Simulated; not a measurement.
Mo2CH2O2:
```xyz
7
Lattice="2.9938 0.0000 0.0000 -1.4969 2.5927 0.0000 0.0000 0.0000 41.0000" Properties=species:S:1:pos:R:3 pbc="T T F"
H      0.0000     0.0000    16.8567
O      0.0000     0.0000    17.8357
Mo     1.4969     0.8642    19.2759
C      0.0000     0.0000    20.5000
Mo     0.0000     1.7285    21.7241
O      0.0000     0.0000    23.1643
H      0.0000     0.0000    24.1433
```
The layer is periodic in x and y and isolated along z.

Relaxed with PBE. Special points in fractions of this cell's reciprocal vectors: Γ (0.000, 0.000, 0.000); M (0.500, 0.000, 0.000); K (0.333, 0.333, 0.000).

Question: List the band energies nearest the Fermi level at these points for plane-wave PAW PBE.

Answer: In eV from the Fermi level; about four levels below and three above (degenerate sets whole), none deeper than 8.9 eV; points with the same levels are listed once.

| k | below | above |
|---|---|---|
| Γ | -1.13 -1.13 -0.33 -0.33 | 0.02 0.03 1.21 1.21 |
| M | -5.34 -5.25 -4.05 -4.03 | 0.29 1.14 1.47 |
| K | -5.31 -5.31 -5.05 -1.59 -1.59 | 0.27 0.68 0.68 |

Space group P-3m1 (M2XT2 MXene (hcp sites)-type). The layer was typed in or built on a layer type; whether it exists free-standing was not checked. The cell was relaxed with PBE under the symmetry of its start; its stability against distortions is not shown here. No spin polarisation was allowed. No Hubbard U is applied. Scalar-relativistic: spin–orbit coupling is off unless named, which matters more the heavier the elements.

Potentials: the later of the program's two PAW sets.
